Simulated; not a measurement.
A run. Input:

Input:
```yaml
crystal:
  lattice:
    - [-1.5813918487, 1.5813918487, 1.5813918487]
    - [1.5813918487, -1.5813918487, 1.5813918487]
    - [1.5813918487, 1.5813918487, -1.5813918487]
  atoms:
    - { symbol: W, position: [0.0, 0.0, 0.0] }
kpoints:
  mp_grid: { grid: [18, 18, 18] }
hamiltonian:
  xc: r2scan
  dispersion: d4
  pseudopotentials: { kind: paw }
scf:
  occupations: { method: gaussian, width: 0.1 }
relax:
  f_tol: 0.01
  max_steps: 60
  cell: { stress_tol: 0.015 }
output: { eigenvalues: true }
```

Output (shortened):

```
Pseudopotential: W, paw, valence charge 14
Functional definition: r2SCAN
Crystal: 1 atoms, lattice volume = 15.819 Å³
Basis set: ecut = 500 eV, 381 PW (Γ), exchange–correlation on 80×80×80 points (64 copies of the dense FFT grid, shifted against one another)
Bands: 11, of which v1, the nominal top of the filled ones, is band 7 counted from 1 (6 counted from 0)
Symmetry: 48 space group operations
Space group: Im-3m (ITA 229), of the structure as read, at distance tolerance 2.5e-5 Å
k-points: 195 of 5832
SCF iter   1: F=—  HF=-10397.496124 eV  |F-HF|=—  |Δ(HF+E_count)|=         —  Δρ=6.44e-3  dr2=2.27e-3  dr2_τ=5.29e-2  ethr=1.77e-3  ⟨swp⟩=5.0  Hψ=12637  notcnv=0
preconditioner: auto → none
SCF iter   2: F=—  HF=-10397.513075 eV  |F-HF|=—  |Δ(HF+E_count)|=   1.70e-2  Δρ=3.66e-3  dr2=4.70e-4  dr2_τ=1.16e-4  ethr=1.62e-5  ⟨swp⟩=2.7  Hψ=5047  notcnv=0
SCF iter   3: F=—  HF=-10397.513660 eV  |F-HF|=—  |Δ(HF+E_count)|=   5.85e-4  Δρ=8.38e-4  dr2=2.54e-5  dr2_τ=1.38e-5  ethr=3.36e-6  ⟨swp⟩=2.4  Hψ=3064  notcnv=0
SCF iter   4: F=—  HF=-10397.513685 eV  |F-HF|=—  |Δ(HF+E_count)|=   2.50e-5  Δρ=3.42e-5  dr2=5.96e-8  dr2_τ=7.22e-8  ethr=1.81e-7  ⟨swp⟩=2.8  Hψ=3277  notcnv=0
iter 5 did not close the SCF: its close was put off for the readings that it lacked (scf_convergence_deferred on its scf_iter line)
SCF iter   5: F=-10397.513685 eV  HF=-10397.513685 eV  |F-HF|=6.34e-9  |Δ(HF+E_count)|=   2.12e-8  Δρ=1.17e-5  dr2=6.47e-9  dr2_τ=4.32e-9  ethr=4.26e-10  ⟨swp⟩=2.0  Hψ=3504  notcnv=0
SCF iter   6: F=-10397.513685 eV  HF=-10397.513685 eV  |F-HF|=3.20e-10  |Δ(HF+E_count)|=   7.63e-9  Δρ=2.92e-6  dr2=4.25e-10  dr2_τ=1.51e-10  ethr=4.62e-11  ⟨swp⟩=2.2  Hψ=7213  notcnv=0
SCF 1 converged in 6 iterations: F = -10397.513685 eV  dr2 = 4.25e-10
relax step   1: F+E_penalty+E_count = -10397.51368484 eV  Δ(F+E_penalty+E_count) = +0.000e0 eV  max|allowed force component| = 0.000e0 eV/Å  Δτ_max = 0.0000 Å  P = -0.133 GPa  Ω = 15.819 Å³  (6 SCF iters, dr2 threshold 1.00e-7 eV, accepted)
Crystal: 1 atoms, lattice volume = 15.794 Å³
iter 1 solved again at ethr=3.24e-9 eV; its pass at ethr=3.10e-3 eV (dr2=4.54e-7 eV) is discarded
SCF iter   1: F=—  HF=-10397.513631 eV  |F-HF|=—  |Δ(HF+E_count)|=         —  Δρ=5.29e-5  dr2=1.85e-7  dr2_τ=4.91e-5  ethr=3.24e-9  ⟨swp⟩=2.3  Hψ=14827  notcnv=0
preconditioner: auto → none
SCF iter   2: F=—  HF=-10397.513679 eV  |F-HF|=—  |Δ(HF+E_count)|=   4.84e-5  Δρ=4.02e-5  dr2=7.24e-8  dr2_τ=2.89e-8  ethr=1.32e-9  ⟨swp⟩=3.1  Hψ=3956  notcnv=0
SCF iter   3: F=-10397.513680 eV  HF=-10397.513679 eV  |F-HF|=3.58e-8  |Δ(HF+E_count)|=   1.57e-7  Δρ=2.03e-5  dr2=1.83e-8  dr2_τ=6.09e-9  ethr=3.16e-10  ⟨swp⟩=5.7  Hψ=9601  notcnv=0
SCF 2 converged in 3 iterations: F = -10397.513680 eV  dr2 = 1.83e-8
relax step   2: F+E_penalty+E_count = -10397.51367953 eV  Δ(F+E_penalty+E_count) = +5.308e-6 eV  max|allowed force component| = 0.000e0 eV/Å  Δτ_max = 0.0000 Å  P = +0.375 GPa  Ω = 15.794 Å³  energy of the carried Pulay correction = +1.314e-5 eV  (3 SCF …
Crystal: 1 atoms, lattice volume = 15.813 Å³
iter 1 solved again at ethr=1.91e-9 eV; its pass at ethr=3.10e-3 eV (dr2=2.68e-7 eV) is discarded
SCF iter   1: F=—  HF=-10397.513665 eV  |F-HF|=—  |Δ(HF+E_count)|=         —  Δρ=3.47e-5  dr2=1.16e-7  dr2_τ=2.63e-5  ethr=1.91e-9  ⟨swp⟩=2.3  Hψ=14788  notcnv=0
preconditioner: auto → none
SCF iter   2: F=—  HF=-10397.513691 eV  |F-HF|=—  |Δ(HF+E_count)|=   2.54e-5  Δρ=1.83e-5  dr2=1.51e-8  dr2_τ=1.03e-8  ethr=8.31e-10  ⟨swp⟩=3.0  Hψ=3891  notcnv=0
SCF iter   3: F=—  HF=-10397.513691 eV  |F-HF|=—  |Δ(HF+E_count)|=   3.84e-8  Δρ=1.03e-5  dr2=4.66e-9  dr2_τ=1.53e-9  ethr=1.08e-10  ⟨swp⟩=3.0  Hψ=3619  notcnv=0
SCF iter   4: F=—  HF=-10397.513691 eV  |F-HF|=—  |Δ(HF+E_count)|=   1.01e-8  Δρ=8.66e-7  dr2=4.31e-11  dr2_τ=5.04e-11  ethr=3.33e-11  ⟨swp⟩=2.0  Hψ=3465  notcnv=0
SCF iter   5: F=—  HF=-10397.513691 eV  |F-HF|=—  |Δ(HF+E_count)|=  4.18e-11  Δρ=2.83e-7  dr2=5.42e-12  dr2_τ=6.56e-13  ethr=3.08e-13 (applied; sched 1.00e-12)  ⟨swp⟩=2.6  Hψ=3376  notcnv=0
SCF iter   6: F=-10397.513691 eV  HF=-10397.513691 eV  |F-HF|=3.64e-12  |Δ(HF+E_count)|=  3.64e-12  Δρ=7.26e-8  dr2=3.48e-13  dr2_τ=1.02e-13  ethr=1.00e-12  ⟨swp⟩=5.0  Hψ=7601  notcnv=0
SCF 3 converged in 6 iterations: F = -10397.513691 eV  dr2 = 3.48e-13
relax step   3: F+E_penalty+E_count = -10397.51369098 eV  Δ(F+E_penalty+E_count) = -6.140e-6 eV  max|allowed force component| = 0.000e0 eV/Å  Δτ_max = 0.0000 Å  P = -0.001 GPa  Ω = 15.813 Å³  energy of the carried Pulay correction = +3.444e-6 eV  (6 SCF iters, accepted)
Crystal: 1 atoms, lattice volume = 15.813 Å³
iter 1 solved again at ethr=1.52e-8 eV; its pass at ethr=3.10e-3 eV (dr2=2.13e-6 eV) is discarded
SCF iter   1: F=—  HF=-10397.513689 eV  |F-HF|=—  |Δ(HF+E_count)|=         —  Δρ=7.19e-7  dr2=9.59e-12  dr2_τ=1.26e-10  ethr=1.52e-8  ⟨swp⟩=3.3  Hψ=18331  notcnv=0
preconditioner: auto → none
SCF iter   2: F=—  HF=-10397.513689 eV  |F-HF|=—  |Δ(HF+E_count)|=   2.43e-7  Δρ=3.52e-7  dr2=2.12e-12  dr2_τ=4.81e-12  ethr=6.85e-14 (applied; sched 1.00e-12)  ⟨swp⟩=4.0  Hψ=4999  notcnv=0
SCF iter   3: F=—  HF=-10397.513689 eV  |F-HF|=—  |Δ(HF+E_count)|=  5.46e-12  Δρ=6.99e-8  dr2=8.85e-14  dr2_τ=1.25e-12  ethr=1.00e-12  ⟨swp⟩=6.2  Hψ=9774  notcnv=0
SCF iter   4: F=-10397.513689 eV  HF=-10397.513689 eV  |F-HF|=1.82e-12  |Δ(HF+E_count)|=  5.46e-12  Δρ=7.60e-9  dr2=3.20e-15  dr2_τ=2.48e-14  ethr=1.00e-12  ⟨swp⟩=4.0  Hψ=6223  notcnv=0
SCF 4 converged in 4 iterations: F = -10397.513689 eV  dr2 = 3.20e-15
relax step   4: F+E_penalty+E_count = -10397.51368915 eV  Δ(F+E_penalty+E_count) = +1.829e-6 eV  max|allowed force component| = 0.000e0 eV/Å  Δτ_max = 0.0000 Å  P = -0.001 GPa  Ω = 15.813 Å³  stress off target by 7.44e-4 GPa  SCF on the basis re-selected at …
basis re-selected at this cell: Δ(F+E_penalty+E_count) = +1.829e-6 eV, ΔP =  0.000 GPa vs the last step
SCF converged after 4 iterations
Stability not checked: this state was not tested for a lower state beside it, because too few of the mixer's solves of this state at the end of the SCF gave a …
Free energy (F): -10397.513689 eV
Harris-Foulkes:  -10397.513689 eV  (|F-HF|=1.82e-12)
Internal energy: -10397.510212 eV  (E = F + TS)
E sigma→0 (E₀):  -10397.511951 eV
Entropy (-TS):   -0.003477 eV (-3.477 meV/atom)
Fermi energy:    22.525608 eV
--- Per-component energies (eV) ---
  E_band       = -95.025954
  E_kinetic    = 451.091724
  E_local      = -597.684670  (includes V_loc(G=0)·N_el)
  E_nonlocal   = 1.033211
  E_hartree    = 215.239032
  E_xc         = -249.249998
  E_vxc        = -260.179976  (∫ρ·V_xc dr)
  E_paw        = -8593.164262  (= ΣΔE_a)
  E_vpaw       = -133.185975  (= ΣTr[D̂ρ^β])
  E_aug_tail   = -0.000055  (compensation charges beyond the density's cutoff)
  E_vtau       = 13.421723  (kinetic-family band-sum trace: ∫τ·v_τ [+ j·A + Jᵃ·Aᵃ] dr)
  E_ewald      = -1623.967783
  E_disp       = -0.219463  (pairwise vdW)
  E_core_change = -0.587949  (= ΣΔE_core)
  E_smearing   = -0.003477  (= −TS)
  E_closure    =  0.000000  (closes the sum)
  Σ components = -10397.513689   (vs F -10397.513689, Δ=0.00e0)
  [band-id]    e_kinetic+e_local+e_nonlocal+2·e_hartree+e_vxc+e_vpaw+e_augmentation_tail+e_vtau = -95.025954   (vs E_band -95.025954, Δ=-1.50e-7)
--- Forces (eV/Å), atoms counted from 1 ---
  atom   1  W      0.00000000     0.00000000     0.00000000
  max |Σ_I F_I| component: 0.0 eV/Å
--- Stress (GPa, compression-positive) ---
       -0.000744       0.000000       0.000000
        0.000000      -0.000744       0.000000
        0.000000       0.000000      -0.000744
  P = ⅓ Tr σ = -0.0007 GPa (-0.007 kbar)
--- Band table (eV; the first three rows and the last of 195) ---
  k-point 0: bands = ["-53.4913", "-16.3935", "-16.3935", "-16.3935", "12.4016", "21.2369", "21.2369", "21.2369", "25.0867", "25.0867", "37.6947"]
  k-point 1: bands = ["-53.4868", "-16.4389", "-16.4075", "-16.3937", "12.5590", "21.1404", "21.2150", "21.3880", "24.9277", "25.0864", "37.8284"]
  k-point 2: bands = ["-53.4739", "-16.5681", "-16.4477", "-16.3944", "13.0135", "20.8736", "21.1225", "21.8362", "24.5847", "25.0938", "38.1629"]
  k-point 194: bands = ["-53.2298", "-17.3602", "-17.3602", "-17.3602", "16.4928", "16.4928", "27.8777", "27.8777", "27.8777", "31.1168", "31.1168"]
--- Relaxed structure (3 steps of the walk, 2 accepted, 1 SCFs on fresh bases) ---
  F+E_penalty+E_count = -10397.51368915 eV   max|allowed force component| = 0.000e0 eV/Å   (the final SCF, on the basis selected at the relaxed cell)
  cell:  # Å, volume = 15.8125 Å³
    - [-1.5811766281511632, 1.5811766281511632, 1.5811766281511632]
    - [1.5811766281511632, -1.5811766281511632, 1.5811766281511632]
    - [1.5811766281511632, 1.5811766281511632, -1.5811766281511632]
  atoms:
    - { symbol: W, position: [0.0, 0.0, 0.0] }
```

Cost: roughly 29 core-seconds on shared cores.

The cell was relaxed with r²SCAN+D4 under the symmetry of its start. No spin polarisation was allowed. The pairwise dispersion correction was not fitted to metals. Scalar-relativistic: spin–orbit coupling is off unless named, which matters more the heavier the elements.

Potentials: the later of the program's two PAW sets.

The program is a plane-wave DFT code.
